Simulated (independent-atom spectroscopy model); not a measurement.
Calculated: angle-resolved photoelectron peak ratio of a uniform film on a substrate, with effective attenuation lengths from TPP-2M inelastic mean free paths (nominal band gaps) corrected for elastic scattering by the single-scattering albedo, Dirac-Hartree-Slater cross sections, magic-angle geometry in the dipole approximation. Angles are from the surface normal. Film IrO₂ (10.77 g/cm³) on GaN (6.15 g/cm³), photon energy 9251.7 eV, peaks Ir 3p3/2 (film) and Ga 2s (substrate).

Attenuation lengths: 6.00 nm for the film peak in the film, 6.99 nm for the substrate peak in the film and 9.61 nm in the substrate.

Question: The model is R = R∞·[1 − exp(−d/(L_f cos θ))]/exp(−d/(L_s cos θ)), with L_f and L_s the lengths of the film and substrate peaks in the film, and R∞ = 1.876 the ratio of the two bulk signals. How thick is the film?

```csv
emission angle (°),film/substrate ratio
0,0.283
10,0.288
20,0.302
30,0.330
40,0.376
45,0.409
50,0.454
55,0.514
```

Answer: d = 0.86 nm. At normal emission 1 − exp(−d/L_f) = 0.133 and exp(−d/L_s) = 0.884, which gives R ≈ 0.283.
